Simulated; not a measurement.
Phonons of a relaxed structure of MgRh by density-functional perturbation theory (low response-accuracy setting, no LO–TO term) at Γ and zone-boundary points with q components 0 or ½ of the primitive reciprocal vectors. Computed with PBEsol (plane waves to 420 eV, PAW, scalar-relativistic). Γ-centred k-mesh 16×16×16, Fermi–Dirac smearing 0.05 eV. The values are rounded to 5 cm⁻¹; in metals and narrow-gap cells they move by 10 % and more with mesh and smearing.

```
MgRh
1.0
    3.08276     0.00000     0.00000
    0.00000     3.08276     0.00000
    0.00000     0.00000     3.08276
Mg Rh
1 1
Cartesian
  1.54138   1.54138   1.54138
  0.00000   0.00000   0.00000
```

Space group Pm-3m (No. 221), CsCl type.

```tsv
q	wavenumbers (cm⁻¹; i marks imaginary)
Γ	0 (×3), 285 (×3)
X (½, 0, 0)	140 (×2), 140, 260 (×2), 330
M (½, ½, 0)	65 (×2), 150, 255, 330 (×2)
R (½, ½, ½)	130 (×3), 320 (×3)
```

### Question
What do these wavenumbers say about the structure?

### Answer
No instability shows at these points (nothing beyond 15i cm⁻¹, the threshold used here). Other wavevectors were not sampled, so this does not prove stability.

The calculation was run without spin polarisation.
